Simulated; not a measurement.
An input:

Input:
```yaml
crystal:
  lattice:
    - [0.0, 2.701047948, 2.701047948]
    - [2.701047948, 0.0, 2.701047948]
    - [2.701047948, 2.701047948, 0.0]
  atoms:
    - { symbol: Si, position: [0.0, 0.0, 0.0] }
    - { symbol: Si, position: [0.25, 0.25, 0.25] }
kpoints:
  mp_grid: { grid: [9, 9, 9] }
basis: { xc_grid: 2 }
hamiltonian:
  xc: lda
  pseudopotentials: { kind: paw }
scf:
  occupations: { method: gaussian, width: 0.01 }
relax:
  f_tol: 0.01
  max_steps: 60
  cell: { stress_tol: 0.015 }
output: { eigenvalues: true }
```

Question: How many symmetry operations and irreducible k-points will the run report?

Answer: 48 operations, 35 of 729 k-points.

Question: With a cutoff of 420 eV, how many plane waves at Γ?

Answer: 749.

It took about 3 core-seconds (a rough figure) on shared server cores.

Space group Fd-3m (diamond). The cell was relaxed with LDA under the symmetry of its start.

Potentials: the later of the program's two PAW sets.

The program is a plane-wave DFT code.
